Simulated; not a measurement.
Question: Each is relaxed and computed with an electronic-structure code at the r²SCAN level (PAW). Which is the only one with a gap?
A. Fe3Si, Fm-3m (Fe on 8c, Fe on 4b, Si on 4a)
B. Mg6Cu16Si7, Fm-3m (Pearson symbol cF116)
C. K2TeCl6, Fm-3m (K on 8c, Te on 4a, Cl on 24e)
D. KAs2Rh2, I4/mmm (K on 2a, As on 4e, Rh on 4d)

Answer: C, K2TeCl6, Fm-3m (K on 8c, Te on 4a, Cl on 24e). K2TeCl6: gap 2.70 eV (indirect); Mg6Cu16Si7: metal; KAs2Rh2: metal; Fe3Si: metal. Spin orders computed, not proven ground states: Fe3Si, Fm-3m (Fe on 8c, Fe on 4b, Si on 4a) ferromagnetic. Standing as an ambient phase not checked: K2TeCl6, Fm-3m (K on 8c, Te on 4a, Cl on 24e); Mg6Cu16Si7, Fm-3m (Pearson symbol cF116); KAs2Rh2, I4/mmm (K on 2a, As on 4e, Rh on 4d); Fe3Si, Fm-3m (Fe on 8c, Fe on 4b, Si on 4a). All cells were relaxed under the symmetry of their starts (and spin orders); stability against distortions was not tested throughout. Rows with no word on spin ran without spin polarisation. Spin–orbit coupling is left out wherever it is not named.

Potentials: the later of the program's two PAW sets.
